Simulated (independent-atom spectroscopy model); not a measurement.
Simulated: angle-resolved photoelectron peak ratio of a uniform film on a substrate, with effective attenuation lengths from TPP-2M inelastic mean free paths (nominal band gaps) corrected for elastic scattering by the single-scattering albedo, Dirac-Hartree-Slater cross sections, magic-angle geometry in the dipole approximation. Angles are from the surface normal. Film Fe (7.71 g/cm³) on SiO₂ (2.2 g/cm³), photon energy 1486.7 eV, peaks Fe 2p3/2 (film) and O 1s (substrate).

Attenuation lengths: 1.05 nm for the film peak in the film, 1.25 nm for the substrate peak in the film and 2.59 nm in the substrate.

Q: The model is R = R∞·[1 − exp(−d/(L_f cos θ))]/exp(−d/(L_s cos θ)), with L_f and L_s the lengths of the film and substrate peaks in the film, and R∞ = 2.756 the ratio of the two bulk signals. How thick is the film?

```
emission angle (°)  film/substrate ratio
                 0                  28.6
                10                  29.8
                20                  33.7
                30                  42.4
                40                  61.7
                45                  80.6
                50                   114
                55                   180
```

A: d = 3.0 nm. At normal emission 1 − exp(−d/L_f) = 0.942 and exp(−d/L_s) = 0.0907, which gives R ≈ 28.6.
